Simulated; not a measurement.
BaHfO$_{3}$:
```cif
data_BaHfO3
_chemical_formula_sum 'Ba1 Hf1 O3'
_space_group_name_H-M_alt 'Pm-3m'
_space_group_IT_number 221
_space_group_name_Hall '-P 4 2 3'
_cell_length_a 4.15753
_cell_length_b 4.15753
_cell_length_c 4.15753
_cell_angle_alpha 90.000
_cell_angle_beta 90.000
_cell_angle_gamma 90.000
loop_
_atom_site_label
_atom_site_type_symbol
_atom_site_symmetry_multiplicity
_atom_site_Wyckoff_symbol
_atom_site_fract_x
_atom_site_fract_y
_atom_site_fract_z
_atom_site_occupancy
Ba1 Ba 1 b 0.50000 0.50000 0.50000 1
Hf1 Hf 1 a 0.00000 0.00000 0.00000 1
O1 O 3 d 0.00000 0.00000 0.50000 1
```

Relaxed with PBEsol.

Decompose the optical modes at the zone centre into irreducible representations, and say which are infrared and Raman allowed.

Point group m-3m: Γ_opt = 3T1u + T2u. Infrared: T1u. Raman: none.

Assign frequencies (DFPT, PBEsol (plane waves, PAW); without the LO–TO term).

T1u 99, T1u 183, T2u 194, T1u 524 cm⁻¹.

The PBEsol relaxation kept the symmetry of its start; of distortions, only those at the zone centre were tested. The run is not spin-polarised. Spin–orbit coupling is left out wherever it is not named.

Potentials: the later of the program's two PAW sets.
